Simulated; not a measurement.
VN:
```xyz
2
Lattice="0.0000 2.0520 2.0520 2.0520 0.0000 2.0520 2.0520 2.0520 0.0000" Properties=species:S:1:pos:R:3 pbc="T T T"
V      2.0520     2.0520     2.0520
N      0.0000     0.0000     0.0000
```
The run is spin-polarised; directions of the spins, atom by atom: ↓ 0.

Relaxed with r²SCAN. Special points in fractions of this cell's reciprocal vectors: Γ (0.000, 0.000, 0.000); X (0.500, 0.000, 0.500); U (0.625, 0.250, 0.625); K (0.375, 0.375, 0.750); L (0.500, 0.500, 0.500); W (0.500, 0.250, 0.750).

Task: List the band energies nearest the Fermi level at these points for r²SCAN (plane waves, PAW).

Result: In eV from the Fermi level; about four levels below and three above (degenerate sets whole), none deeper than 8.9 eV; … stands for higher levels left out; points with the same levels are listed once.

```tsv
k	below	above
Γ ↑	-2.51 -2.51 -2.51 -1.37 -1.37 -1.37	…
X ↑	-7.07 -4.00 -4.00 -3.73	0.77 1.52 1.52
U ↑	-6.89 -6.87 -5.39 -1.04	1.14 1.59 3.01
L ↑	-6.47 -6.47	0.87 0.87 1.76
W ↑	-6.57 -6.57 -6.36	0.33 0.33 1.52
Γ ↓	-2.50 -2.50 -2.50 -1.85 -1.85 -1.85	…
X ↓	-7.10 -4.12 -4.01 -4.01	0.50 0.94 0.94
U ↓	-6.96 -6.95 -5.45 -1.41	0.58 1.07 2.75
L ↓	-6.56 -6.56	0.34 0.34 1.30
W ↓	-6.65 -6.65 -6.42 -0.09 -0.09	0.95 2.23 …
```

Space group Fm-3m (rock salt). The r²SCAN relaxation kept the symmetry of its start. The final state is ferromagnetic, the only order run, not a proven ground state. The cell computed holds one magnetic atom, so no antiferromagnetic order was within reach. Other orbital occupations within this spin state were not tried. No Hubbard U is applied. The moment is small, about 0.35 μB per cell; real rock-salt VN is a paramagnetic metal without magnetic order, so the spin splitting here belongs to the r²SCAN solution.

Potentials: the earlier of the program's two PAW sets. The files were generated under PBE; for other functionals the program regenerates the frozen cores, and for LDA and PBEsol the local potential too.
